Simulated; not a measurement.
This cell of AlCu (space group C2/m) is off equilibrium:

```yaml
crystal:
  lattice:
    - [4.10997, 0.00000, 0.00000]
    - [-2.05248, 6.04019, 0.00000]
    - [-2.05321, -2.08383, 5.67967]
  atoms:
    - { symbol: Al, position: [0.00000, 0.50000, 0.50000] }
    - { symbol: Al, position: [0.69484, 0.85004, 0.53975] }
    - { symbol: Al, position: [0.30516, 0.14996, 0.46025] }
    - { symbol: Al, position: [0.38227, 0.75961, 0.00486] }
    - { symbol: Al, position: [0.61773, 0.24039, 0.99514] }
    - { symbol: Cu, position: [0.00000, 0.00000, 0.00000] }
    - { symbol: Cu, position: [0.01851, 0.27629, 0.76052] }
    - { symbol: Cu, position: [0.98149, 0.72371, 0.23948] }
    - { symbol: Cu, position: [0.33634, 0.44618, 0.22682] }
    - { symbol: Cu, position: [0.66366, 0.55382, 0.77318] }
```

Computed with PBEsol (plane waves to 420 eV, PAW, scalar-relativistic). k mesh 12×7×7 (Γ-centred), Fermi-Dirac smearing 0.05 eV. E stands for the smeared free energy. Compression counts positive. AlCu is run without spin polarisation. AlCu was relaxed with its symmetry unable to fall. The relaxation of AlCu began in P-1 and ended in this group.

Problem. Give the stress tensor in GPa and the pressure.

Solution. 
```
   -4.3      0.0      0.0
    0.0     -4.3      0.1
    0.0      0.1     -3.8
```
The pressure, a third of the trace, is -4.1 GPa.

Problem. It is the relaxed cell scaled evenly to V/V₀ = 1.036, atoms relaxed where free. What is its energy relative to the relaxed cell?

Solution. 7 meV/atom.

(A scan under strain: stresses follow from slopes of the energy per volume, elastic moduli from its curvatures.)
